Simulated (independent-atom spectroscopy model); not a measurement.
Simulated without chemical shifts from Dirac-Slater cross sections, dipole angular factors and TPP-2M paths; analyser transmission is flat. The TPP-2M gap parameter is set to 0, which shortens the paths if the solid is an insulator. Listed are full shells bound by more than 14 eV, with kinetic energy above 150 eV and area above 1 % of the strongest (a doublet is listed only if both partners pass the cuts on binding and kinetic energy, and then whole if its stronger partner passes 1 %); Auger lines and the 2s levels of N, O and F are left out, and shallow levels are bands in real solids. Conditions: photon energy 1486.7 eV, 54.7° between source and analyser; density 8.092 g/cm³.

Question: Which composition gives this spectrum?

```
binding energy (eV)  relative intensity
               20.0                 5.6
               36.0                 1.9
               58.9                16.5
               59.9                 8.6
              101.0                10.5
              142.6                64.4
              188.0                 5.9
              271.0                22.4
              286.0                10.0
              378.6                 8.2
              778.1                95.3
              793.2                48.6
              925.1                32.5
             1189.6               100.0
             1221.9                64.8
```

In this model the signal per atom, relative to the largest, is 1.00 for the peak at 1189.6, 0.476 for the peak at 778.1, 0.0294 for the peak at 188.0.

A. Gd₃Co₁₁B₄
B. GdCoB₄
C. GdCo₄B
D. GdCo₂B₂

Answer: D. Assignments: 20.0 Gd 5p, 36.0 Gd 5s, 58.9 Co 3p3/2, 59.9 Co 3p1/2, 101.0 Co 3s, 142.6 Gd 4d, 188.0 B 1s, 271.0 Gd 4p3/2, 286.0 Gd 4p1/2, 378.6 Gd 4s, 778.1 Co 2p3/2, 793.2 Co 2p1/2, 925.1 Co 2s, 1189.6 Gd 3d5/2, 1221.9 Gd 3d3/2. Intensity over signal per atom gives Gd 100.0/1.00 ≈ 100, Co 95.3/0.476 ≈ 200, B 5.9/0.0294 ≈ 200, in the ratio 1 : 2 : 2.
